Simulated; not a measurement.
Data:

Te2Pd:
```yaml
crystal:
  lattice:
    - [4.10363, 0.00000, 0.00000]
    - [-2.05182, 3.55385, 0.00000]
    - [0.00000, 0.00000, 5.20194]
  atoms:
    - { symbol: Pd, position: [0.00000, 0.00000, 0.00000] }
    - { symbol: Te, position: [0.33333, 0.66667, 0.26274] }
    - { symbol: Te, position: [0.66667, 0.33333, 0.73726] }
```

This is the PBE-relaxed structure.

### Question
All from the unnamed program at the PBE level (PAW), unless another level is named. Give the electronic character.

### Answer
metallic (no gap).

### Question
Next, the formation energy from the elements (no fitted shifts)?

### Answer
-0.33 eV/atom.

### Question
Next, the density of states at the Fermi level?

### Answer
0.48 states/eV per atom (mean over ±0.08 eV).

Space group P-3m1. The workflow started from an entry of the Crystallography Open Database (COD). Whether it is the stable phase at ambient conditions was not checked. The PBE relaxation kept the symmetry of its start; its stability against distortions is not shown here. The run is not spin-polarised. A crystal of weakly bound layers computed without a dispersion correction: the cell and the soft elastic constants depend strongly on that. The references are the lowest solids computed at this level, not always the standard phases. Spin–orbit coupling is left out wherever it is not named.

Potentials: the later of the program's two PAW sets.
